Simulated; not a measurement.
Space group Fm-3m (No. 225); a = b = c = 5.3677 Å, α = β = γ = 90.00°

```
atom  site  symmetry       x       y       z
----  ----  --------  ------  ------  ------
Se      4a      m-3m  0.0000  0.0000  0.0000
Zn      4b      m-3m  0.5000  0.5000  0.5000
```

Problem. Decompose the zone-centre vibrations into irreducible representations and say which are IR or Raman active.

Solution. Point group m-3m, 2 atoms in the primitive cell, 6 modes. Γ = 2T1u. Acoustic: T1u. IR active: T1u. Raman active: none. Silent: none. (Labels as in phonopy's character tables, standard setting.)

Cell and atoms are relaxed ones (PBE, not spin-polarised, no dispersion term). These elements were put into this structure type; it need not be a real phase. By spglib and pymatgen, symprec 0.01 Å.
